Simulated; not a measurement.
Input file for the unnamed code:

Unnamed-code input:
```yaml
crystal:
  lattice:
    - [2.6501456158, 0.0, 0.0]
    - [-1.3250728079, 2.295093427, 0.0]
    - [0.0, 0.0, 4.67008961]
  atoms:
    - { symbol: Zn, position: [0.3333333333, 0.6666666667, 0.75] }
    - { symbol: Zn, position: [0.6666666667, 0.3333333333, 0.25] }
kpoints:
  mp_grid: { grid: [18, 18, 9] }
hamiltonian:
  xc: r2scan
  pseudopotentials: { kind: paw }
scf:
  occupations: { method: gaussian, width: 0.1 }
relax:
  f_tol: 0.01
  max_steps: 60
  cell: { stress_tol: 0.015 }
output: { eigenvalues: true }
```

Output (shortened):

```
Relaxation: its limit of steps is 60 (relax.max_steps)
Pseudopotentials: kind: paw
Pseudopotential: Zn, paw, valence charge 12
Functional definition: r2SCAN
Crystal: 2 atoms, lattice volume = 28.405 Å³
Basis set: ecut = 500 eV, 713 PW (Γ), exchange–correlation on 80×80×144 points (64 copies of the dense FFT grid, shifted against one another)
Bands: 16, of which v1, the nominal top of the filled ones, is band 12 counted from 1 (11 counted from 0)
Symmetry: 24 space group operations
Space group: P63/mmc (ITA 194), of the structure as read, at distance tolerance 3.1e-5 Å
k-points: 185 of 2916
PAW frozen core: Zn, regenerated for the run's functional
Initial wavefunctions: pseudopotential atomic-orbital guess
Eigensolver: davidson
Functional: x = r2scan, c = r2scan; τ floored in thin density (d = 2e-4 eV/Å³)
all-band conjugate gradients solve this SCF's bands
SCF 1 converged in 6 iterations: F = -6651.332619 eV  dr2 = 5.49e-8
relax step   1: F+E_penalty+E_count = -6651.33261931 eV  Δ(F+E_penalty+E_count) = +0.000e0 eV  max|allowed force component| = 1.480e-16 eV/Å  Δτ_max = 0.0000 Å  P = +0.007 GPa  Ω = 28.405 Å³  (6 SCF iters, dr2 threshold 1.00e-7 eV, accepted)
density extrapolation: transplant  |δρ|_rms = 2.819e-2 e/Å³  SAD shift = 9.037e-3 e/Å³
Crystal: 2 atoms, lattice volume = 28.444 Å³
Initial density: handed on by an earlier stage of this run
Initial wavefunctions: those handed on with the density
SCF 2 converged in 5 iterations: F = -6651.333477 eV  dr2 = 3.38e-9
relax step   2: F+E_penalty+E_count = -6651.33347740 eV  Δ(F+E_penalty+E_count) = -8.581e-4 eV  max|allowed force component| = 1.018e-16 eV/Å  Δτ_max = 0.0000 Å  P = +0.004 GPa  Ω = 28.444 Å³  energy of the carried Pulay correction = -1.280e-5 eV  (5 SCF …
density extrapolation: transplant  |δρ|_rms = 2.816e-2 e/Å³  SAD shift = 5.823e-2 e/Å³
Crystal: 2 atoms, lattice volume = 28.660 Å³
Basis set: ecut = 500 eV, 725 PW (Γ), exchange–correlation on 80×80×144 points (64 copies of the dense FFT grid, shifted against one another)
SCF 3 converged in 5 iterations: F = -6651.339417 eV  dr2 = 4.12e-8
relax step   3: F+E_penalty+E_count = -6651.33941721 eV  Δ(F+E_penalty+E_count) = -5.940e-3 eV  max|allowed force component| = 2.961e-16 eV/Å  Δτ_max = 0.0000 Å  P = +0.061 GPa  Ω = 28.660 Å³  energy of the carried Pulay correction = -8.634e-5 eV  (5 SCF …
density extrapolation: transplant  |δρ|_rms = 2.812e-2 e/Å³  SAD shift = 1.042e-1 e/Å³
Crystal: 2 atoms, lattice volume = 28.986 Å³
Basis set: ecut = 500 eV, 739 PW (Γ), exchange–correlation on 80×80×144 points (64 copies of the dense FFT grid, shifted against one another)
SCF 4 converged in 6 iterations: F = -6651.345346 eV  dr2 = 1.58e-8
relax step   4: F+E_penalty+E_count = -6651.34534602 eV  Δ(F+E_penalty+E_count) = -5.929e-3 eV  max|allowed force component| = 7.401e-17 eV/Å  Δτ_max = 0.0000 Å  P = +0.951 GPa  Ω = 28.986 Å³  energy of the carried Pulay correction = -2.020e-4 eV  (6 SCF …
density extrapolation: transplant  |δρ|_rms = 2.836e-2 e/Å³  SAD shift = 5.456e-2 e/Å³
Crystal: 2 atoms, lattice volume = 29.195 Å³
SCF 5 converged in 5 iterations: F = -6651.346965 eV  dr2 = 9.50e-8
relax step   5: F+E_penalty+E_count = -6651.34696488 eV  Δ(F+E_penalty+E_count) = -1.619e-3 eV  max|allowed force component| = 1.110e-16 eV/Å  Δτ_max = 0.0000 Å  P = -0.810 GPa  Ω = 29.195 Å³  energy of the carried Pulay correction = -2.438e-4 eV  (5 SCF …
density extrapolation: transplant  |δρ|_rms = 2.786e-2 e/Å³  SAD shift = 2.499e-2 e/Å³
Crystal: 2 atoms, lattice volume = 29.104 Å³
Basis set: ecut = 500 eV, 727 PW (Γ), exchange–correlation on 80×80×144 points (64 copies of the dense FFT grid, shifted against one another)
SCF 6 converged in 5 iterations: F = -6651.349201 eV  dr2 = 1.68e-8
relax step   6: F+E_penalty+E_count = -6651.34920058 eV  Δ(F+E_penalty+E_count) = -2.236e-3 eV  max|allowed force component| = 7.401e-17 eV/Å  Δτ_max = 0.0000 Å  P = -0.075 GPa  Ω = 29.104 Å³  energy of the carried Pulay correction = -2.259e-4 eV  (5 SCF …
density extrapolation: transplant  |δρ|_rms = 2.807e-2 e/Å³  SAD shift = 6.969e-3 e/Å³
Crystal: 2 atoms, lattice volume = 29.016 Å³
SCF 7 converged in 4 iterations: F = -6651.349247 eV  dr2 = 3.77e-8
relax step   7: F+E_penalty+E_count = -6651.34924719 eV  Δ(F+E_penalty+E_count) = -4.661e-5 eV  max|allowed force component| = 1.943e-16 eV/Å  Δτ_max = 0.0000 Å  P = +0.118 GPa  Ω = 29.016 Å³  energy of the carried Pulay correction = -2.010e-4 eV  (4 SCF …
density extrapolation: transplant  |δρ|_rms = 2.810e-2 e/Å³  SAD shift = 3.878e-3 e/Å³
Crystal: 2 atoms, lattice volume = 29.068 Å³
SCF 8 converged in 3 iterations: F = -6651.349248 eV  dr2 = 4.53e-8
relax step   8: F+E_penalty+E_count = -6651.34924829 eV  Δ(F+E_penalty+E_count) = -1.100e-6 eV  max|allowed force component| = 1.480e-16 eV/Å  Δτ_max = 0.0000 Å  P = -0.006 GPa  Ω = 29.068 Å³  energy of the carried Pulay correction = -2.157e-4 eV  (3 SCF …
density extrapolation: transplant  |δρ|_rms = 2.809e-2 e/Å³  SAD shift = 1.065e-3 e/Å³
Crystal: 2 atoms, lattice volume = 29.061 Å³
SCF 9 converged in 3 iterations: F = -6651.349253 eV  dr2 = 3.67e-9
relax step   9: F+E_penalty+E_count = -6651.34925337 eV  Δ(F+E_penalty+E_count) = -5.080e-6 eV  max|allowed force component| = 1.480e-16 eV/Å  Δτ_max = 0.0000 Å  P = -0.005 GPa  Ω = 29.061 Å³  energy of the carried Pulay correction = -2.137e-4 eV  (3 SCF …
Crystal: 2 atoms, lattice volume = 29.061 Å³
Basis set: ecut = 500 eV, 727 PW (Γ), exchange–correlation on 80×80×160 points (64 copies of the dense FFT grid, shifted against one another)
Initial wavefunctions: pseudopotential atomic-orbital guess (no wavefunctions were taken with the density)
SCF 10 converged in 7 iterations: F = -6651.349740 eV  dr2 = 7.74e-14
relax step  10: F+E_penalty+E_count = -6651.34974005 eV  Δ(F+E_penalty+E_count) = -4.867e-4 eV  max|allowed force component| = 1.943e-16 eV/Å  Δτ_max = 0.0000 Å  P = +0.015 GPa  Ω = 29.061 Å³  stress off target by 4.96e-2 GPa  SCF on the basis re-selected at …
density extrapolation: transplant  |δρ|_rms = 2.810e-2 e/Å³  SAD shift = 7.868e-4 e/Å³
Crystal: 2 atoms, lattice volume = 29.070 Å³
SCF 11 converged in 3 iterations: F = -6651.349739 eV  dr2 = 3.47e-9
relax step  11: F+E_penalty+E_count = -6651.34973888 eV  Δ(F+E_penalty+E_count) = +1.163e-6 eV  max|allowed force component| = 3.053e-16 eV/Å  Δτ_max = 0.0000 Å  P = +0.001 GPa  Ω = 29.070 Å³  energy of the carried Pulay correction = -2.797e-6 eV  (3 SCF …
Crystal: 2 atoms, lattice volume = 29.070 Å³
SCF 12 converged in 6 iterations: F = -6651.349743 eV  dr2 = 1.55e-14
relax step  12: F+E_penalty+E_count = -6651.34974303 eV  Δ(F+E_penalty+E_count) = -4.151e-6 eV  max|allowed force component| = 2.220e-16 eV/Å  Δτ_max = 0.0000 Å  P = +0.001 GPa  Ω = 29.070 Å³  stress off target by 2.60e-3 GPa  SCF on the basis re-selected at …
SCF converged after 6 iterations
Free energy (F): -6651.349743 eV
Harris-Foulkes:  -6651.349743 eV  (|F-HF|=1.82e-12)
Internal energy: -6651.349185 eV  (E = F + TS)
E sigma→0 (E₀):  -6651.349464 eV
Entropy (-TS):   -0.000558 eV (-0.279 meV/atom)
Fermi energy:    11.597293 eV
--- Per-component energies (eV) ---
  E_band       = 100.625161
  E_kinetic    = 261.617233
  E_local      = -3031.647042  (includes V_loc(G=0)·N_el)
  E_nonlocal   = 1226.616140
  E_hartree    = 1276.986594
  E_xc         = -249.669418
  E_vxc        = -110.275541  (∫ρ·V_xc dr)
  E_paw        = -3691.424343  (= ΣΔE_a)
  E_vpaw       = -806.090453  (= ΣTr[D̂ρ^β])
  E_aug_tail   = -0.000068  (compensation charges beyond the density's cutoff)
  E_vtau       = 6.431703  (kinetic-family band-sum trace: ∫τ·v_τ [+ j·A + Jᵃ·Aᵃ] dr)
  E_ewald      = -2443.463044
  E_core_change = -0.365237  (= ΣΔE_core)
  E_smearing   = -0.000558  (= −TS)
  E_closure    = 0.000000  (closes the sum)
  Σ components = -6651.349743   (vs F -6651.349743, Δ=0.00e0)
--- Forces (eV/Å), atoms counted from 1 ---
  atom   1  Zn     0.00000000     0.00000000     0.00000000
  atom   2  Zn     0.00000000     0.00000000     0.00000000
  max |Σ_I F_I| component: 5.55e-17 eV/Å
--- Stress (GPa, compression-positive) ---
       -0.000175       0.000000       0.000000
        0.000000      -0.000175       0.000000
        0.000000       0.000000       0.002603
  P = ⅓ Tr σ = 0.0008 GPa (0.008 kbar)
  The stress holds the Pulay correction. Without it, at fixed plane waves, as pw.x and ABINIT print it: P = -0.0467 GPa
  The stress includes an estimate of the error left by incomplete SCF convergence (largest component 0.0000 GPa).
--- Band table (eV; the first three rows and the last of 185) ---
  k-point 0: bands = ["0.3465", "2.3521", "3.2021", "3.5041", "3.5041", "3.5519", "3.5519", "3.9640", "3.9640", "4.1572", "4.1572", "7.4254", "8.1227", "25.1235", "28.9885", "31.3028"]
  k-point 1: bands = ["0.4225", "2.3377", "3.2052", "3.5037", "3.5037", "3.5490", "3.5490", "3.9716", "3.9716", "4.1529", "4.1529", "6.3625", "9.3600", "23.7909", "30.3814", "31.3819"]
  k-point 2: bands = ["0.6457", "2.2823", "3.2198", "3.5034", "3.5034", "3.5411", "3.5411", "3.9929", "3.9929", "4.1399", "4.1399", "5.2119", "11.0443", "21.5407", "31.6148", "31.6148"]
  k-point 184: bands = ["3.2320", "3.2320", "3.2938", "3.3399", "3.4981", "3.4981", "3.6909", "3.7284", "4.1271", "4.1271", "12.6605", "12.6605", "13.2300", "13.9363", "14.5673", "14.5673"]
  band table: 16 of 16 bands, residual norms ≤ 1.0e-3 eV
--- Relaxed structure (10 steps of the walk, 10 accepted, 2 SCFs on fresh bases) ---
  F+E_penalty+E_count = -6651.34974303 eV   max|allowed force component| = 2.220e-16 eV/Å   (the final SCF, on the basis selected at the relaxed cell)
to start a new deck from the relaxed geometry:
  cell:  # Å, volume = 29.0695 Å³
    - [2.596278711964092, 0.0, 0.0]
    - [-1.298139355982046, 2.248443319865645, 0.0]
    - [0.0, 0.0, 4.979717291769516]
  atoms:
    - { symbol: Zn, position: [0.3333333333333332, 0.6666666666666664, 0.75] }
    - { symbol: Zn, position: [0.6666666666666665, 0.3333333333333332, 0.24999999999999997] }
```

Cost: very roughly 100 core-seconds on shared cores.

Space group P6_3/mmc (hcp (Mg type)). Symmetry was held in the r²SCAN relaxation.

Potentials: the later of the program's two PAW sets.

The unnamed code is a plane-wave DFT program.
